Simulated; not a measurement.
ZrN (rock salt)

```
CELL_PARAMETERS angstrom
      0.00000     2.29307     2.29307
      2.29307     0.00000     2.29307
      2.29307     2.29307     0.00000
ATOMIC_POSITIONS crystal
  N  0.00000 0.00000 0.00000
  Zr 0.50000 0.50000 0.50000
```

The relaxed cell is deformed in two ways at once: its volume V is scaled, and at that volume it is stretched along z (the c axis of the conventional cell) so that c/a changes. Fractional atomic positions are held.

The numbers are results of r2SCAN (plane waves to 500 eV, PAW, scalar-relativistic), not measurements. k mesh 17×17×17 (Γ-centred), Fermi-Dirac smearing 0.05 eV. Stress and pressure are positive under compression. With partly filled bands, the response to shear is sensitive to the k mesh, so small differences along c/a are uncertain. ZrN is run without spin polarisation. ZrN was relaxed with its symmetry unable to fall.

At one point of the scan the stress tensor (GPa) is:

```
   19.2      0.0      0.0
    0.0     19.2      0.0
    0.0      0.0     -0.4
```

Which point is it?
(A) V/V₀ = 0.987, (c/a)/(c/a)₀ = 1.040
(B) V/V₀ = 0.987, (c/a)/(c/a)₀ = 1.000
(C) V/V₀ = 0.960, (c/a)/(c/a)₀ = 1.040
(D) V/V₀ = 0.987, (c/a)/(c/a)₀ = 1.013

C, V/V₀ = 0.960, (c/a)/(c/a)₀ = 1.040

(A scan under strain: stresses follow from slopes of the energy per volume, elastic moduli from its curvatures.)
